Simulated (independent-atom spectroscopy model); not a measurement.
# Electron backscattering and penetration of Yb₄Mg₃H₁₄

Material: Yb₄Mg₃H₁₄, density 5.733 g/cm³ (from a DFT-relaxed cell). Monte Carlo simulation with 6000 electron tracks, free-atom Dirac elastic cross sections and the Joy-Luo stopping power; no straggling, secondaries or channelling.

Beam tilt 45° from the normal.

| beam (keV) | backscatter coefficient | mean exit energy / beam energy | depth holding 99 % of tracks (nm) | median deposition depth (nm) | radius holding 90 % of exits (nm) |
| --- | --- | --- | --- | --- | --- |
| 20 | 0.52 | 0.78 | 1600 | 420 | 860 |
| 30 | 0.52 | 0.79 | 3000 | 810 | 1600 |
| 50 | 0.54 | 0.79 | 6900 | 1900 | 3800 |

Run: 2.4 s of CPU time on 1 thread of Intel(R) Xeon(R) Processor @ 2.60GHz (shared host), peak memory 0.87 GiB.
